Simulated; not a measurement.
Volume from LDA minus that from r²SCAN (% of the latter), each on its own relaxed cell (plane waves, PAW; no spin–orbit coupling, no Hubbard U), over 12 phases of the class «elements»: what sign and size do you expect?

Mean -4.6 %, median -4.8 %, mean absolute 4.6 %; eight in ten lie between -7.2 and -2.7 %, and 0 % are above zero.

Some cases that may be named, with their rank among the 12 from the lowest: Sb, A7 (α-As type) -7.6 % (rank 1); Zr, hcp (Mg type) -7.3 % (rank 2); Cu, fcc (Cu type) -5.0 % (rank 6); Be, bcc (W type) -4.6 % (rank 7); Ge, diamond -2.7 % (rank 11); Al, fcc (Cu type) -0.6 % (rank 12).

The phases are those computed here (of each formula those with measured values and the lowest at some level), not a balanced benchmark, and neither functional is the truth. Pairs that end in unlike spin orders or unlike minima (c/a over 6 % apart, 30 % for weakly bound crystals), magnets with 4f shells, solids of gases and phases set aside for tests are left out.

Not the usual ambient phase: Be, bcc (W type). All cells were relaxed under the symmetry of their starts (and spin orders); stability against distortions was not tested throughout. Named crystals with no word on spin ran without spin polarisation. Scalar-relativistic: spin–orbit coupling is off unless named, which matters more the heavier the elements.

Potentials: the earlier of the program's two PAW sets. The files were generated under PBE; for other functionals the program regenerates the frozen cores, and for LDA and PBEsol the local potential too.

The program is a plane-wave DFT code.
